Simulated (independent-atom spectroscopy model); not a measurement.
k-ratios are calculated against notional pure-element standards by Monte Carlo with 8000 tracks; absorption is included, secondary fluorescence is not, and H to Be give no line.

Task: At 15 keV and take-off angle 52.5° a compound of density 12.635 g/cm³ gives the k-ratios Ni Kα 0.0881, Hg Mα 0.894. It holds only these elements. What is its simplest formula?

Result: The composition follows by iterating the matrix correction: NiHg₄, with mass fractions Ni 6.8 %, Hg 93.2 %. The matrix corrections, mass fraction over k-ratio, are Ni 0.77, Hg 1.04; the escaping fractions of the generated X-rays are Ni 0.96, Hg 0.80.

Run: 0.50 s of CPU time on 1 thread of Intel(R) Xeon(R) Processor @ 2.60GHz (shared host), peak memory 0.87 GiB. The time includes the standards where they had not yet been cached.
